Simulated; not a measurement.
YF and its competing phases

Level of theory: DFT PBE, scalar-relativistic, plane waves, PAW. Settings: cutoff 420 eV, Γ-centred meshes spaced at most about 0.3 Å⁻¹, and about 0.25 Å⁻¹ or finer for metals (2π included), Gaussian smearing. No spin polarisation.

The zero of energy is the elements' standard structures at the same level (F₂ as a molecule); no fitted shifts are applied.

These are static total energies at zero pressure.

The competitors are the elements and 1 reference phase of this chemical system (from databases or known types: YF3), relaxed at the same level; other known phases may be missing.

The candidate was reached from: close-packed anion layers stacked AB.

```cif
data_structure
_symmetry_space_group_name_H-M 'P6_3mc'
_symmetry_Int_Tables_number 186
_cell_length_a 3.5382
_cell_length_b 3.5382
_cell_length_c 7.5687
_cell_angle_alpha 90.000
_cell_angle_beta 90.000
_cell_angle_gamma 120.000
_cell_volume 82.06
loop_
_atom_site_label
_atom_site_type_symbol
_atom_site_symmetry_multiplicity
_atom_site_Wyckoff_symbol
_atom_site_fract_x
_atom_site_fract_y
_atom_site_fract_z
_atom_site_occupancy
Y1 Y 2 b 0.33333 0.66667 0.33164 1
F1 F 2 b 0.33333 0.66667 0.04150 1
```

**Question.** Is it stable, and against what?

**Answer.** Not stable. Its formation energy is -2.285 eV/atom. The lowest competing mixture at this composition is this:

| phase | space group | source | share of atoms | ΔE_f (eV/atom) |
| --- | --- | --- | --- | --- |
| Y | - | element | 0.3333 | 0.000 |
| YF3 | Pnma (No. 62) | Materials Project | 0.6667 | -4.114 |

The mixture lies at -2.743 eV/atom, and the candidate lies 0.46 eV/atom above it. The candidate matches no cell in the subsets of the Crystallography Open Database and the Materials Project at hand. A phase this far over the hull is unlikely to be made.
